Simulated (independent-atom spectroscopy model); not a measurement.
## X-ray reflectivity of Be / Si

Calculated: specular X-ray reflectivity by Parratt recursion with Névot-Croce roughness and Henke factors; no beam divergence or background; θ is the grazing angle of incidence, not 2θ. Photon energy 6930.3 eV; layers from the top.

| layer | density (g/cm³) | thickness (nm) | roughness of its top (nm) |
| --- | --- | --- | --- |
| Be | 1.69 | 4.92 | 0.69 |
| Si | 2.33 | substrate | 0.68 |

```csv
θ (°),log₁₀ R
0.1,0.00
0.15,-0.01
0.2,-0.02
0.25,-0.08
0.3,-1.12
0.35,-1.74
0.4,-2.27
0.45,-2.78
0.5,-3.33
0.55,-3.83
0.6,-3.97
0.65,-3.83
0.7,-3.71
0.75,-3.65
0.8,-3.63
0.85,-3.65
0.9,-3.69
0.95,-3.75
1,-3.84
1.05,-3.94
1.1,-4.05
1.15,-4.18
1.2,-4.34
1.25,-4.51
1.3,-4.70
1.35,-4.92
1.4,-5.18
1.45,-5.47
1.5,-5.82
1.55,-6.17
1.6,-6.36
1.65,-6.28
1.7,-6.13
1.75,-6.02
1.8,-5.95
1.85,-5.92
1.9,-5.92
1.95,-5.95
2,-6.01
2.05,-6.08
2.1,-6.17
2.15,-6.29
2.2,-6.42
2.25,-6.57
2.3,-6.75
2.35,-6.95
2.4,-7.19
2.45,-7.46
2.5,-7.78
2.55,-8.15
```

The reflectivity stays below one half from 0.3° on. Away from its ends the grid shows 2 minima deeper than 0.02 in log₁₀ R, and log₁₀ R is -8.1 at 2.55°.
